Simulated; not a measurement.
A: Ni (hcp, Mg type), a = b = 2.4468 Å, c = 4.0174 Å, α = β = 90.00°, γ = 120.00°
B: HfO$_{2}$ (tetragonal-ZrO2 type, space group P4_2/nmc), a = 3.5671 Å, b = 3.5671 Å, c = 5.1659 Å, α = 90.00°, β = 90.00°, γ = 90.00°
C: hypothetical WTe₂ (rutile type, space group P4_2/mnm), a = b = 6.5963 Å, c = 3.5772 Å, α = β = γ = 90.00°

Scan: energy over volume and axial ratio (atoms clamped). One method and one kind of scan serve all of them; meshes and ranges differ. All were relaxed with their symmetry unable to fall. HfO2 is run without spin polarisation. Relaxed Ni ends ferromagnetic. Spin-orbit coupling is left out. This is a high-temperature form of HfO2. This is one of several known forms of Ni; the measured ambient cells at hand have space group No. 225. WTe2 is run without spin polarisation. WTe2 was placed on the rutile prototype; in this space group it isn't among the measured cells at hand, so it is a hypothetical phase, unless it forms under other conditions; the measured ambient cells at hand have space group No. 31. Other magnetic orders were not checked, so this need not be the ground state. (This holds for the magnetic or f-shell members.)

Question: Rank these by modulus against c/a change at fixed volume, (3/4V)·∂²E/∂(ln c/a)² (fitted) (highest first), as PBEsol (plane waves to 420 eV, PAW, scalar-relativistic) gives it.

Answer: B (179 GPa), A (128 GPa), C (43 GPa)

(A scan under strain: stresses follow from slopes of the energy per volume, elastic moduli from its curvatures.)
